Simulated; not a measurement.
A distorted cell of BiPt (NiAs type):

```xyz
4
Lattice="4.4267 0.0000 0.0000 -2.2134 3.8336 0.0000 0.0000 0.0000 5.5747" Properties=species:S:1:pos:R:3 pbc="T T T"
Bi     0.2581     2.8139     0.6637
Bi     2.2134     1.2779     4.1810
Pt     0.0000     0.0000     2.7874
Pt     0.0000     0.0000     0.0000
```

Calculation: PBE (plane waves to 420 eV, PAW, scalar-relativistic). k mesh 10×10×7 (Γ-centred), Fermi-Dirac smearing 0.05 eV. E stands for the smeared free energy. Compression counts positive. With partly filled bands, energies and forces of such displacements shift with the k mesh and the smearing. BiPt is run without spin polarisation. BiPt was relaxed with its symmetry unable to fall. Spin-orbit coupling is left out, though Bi and Pt are heavy.

### Question
Predict the force on every atom, in eV/Å.

### Answer
```json
[
 {"atom": "Bi1", "Fx": "-5.718", "Fy": "-3.755", "Fz": "4.461"},
 {"atom": "Bi2", "Fx": "0.272", "Fy": "0.416", "Fz": "-2.404"},
 {"atom": "Pt3", "Fx": "-0.048", "Fy": "-0.003", "Fz": "-0.212"},
 {"atom": "Pt4", "Fx": "5.494", "Fy": "3.342", "Fz": "-1.846"}
]
```

### Question
What is the stress tensor (GPa)?

### Answer
```
   24.0      8.3     -7.3
    8.3     10.9     -5.4
   -7.3     -5.4      4.8
```
The pressure, a third of the trace, is 13.2 GPa.

### Question
In it atom 1 sits (0.258, 0.258, -0.730) Å away from its relaxed site. What is its energy relative to the relaxed cell?

### Answer
2245 meV/cell.

(For displaced atoms, the force is minus the slope of the energy, and its curvature is a force constant, which sets phonon frequencies.)
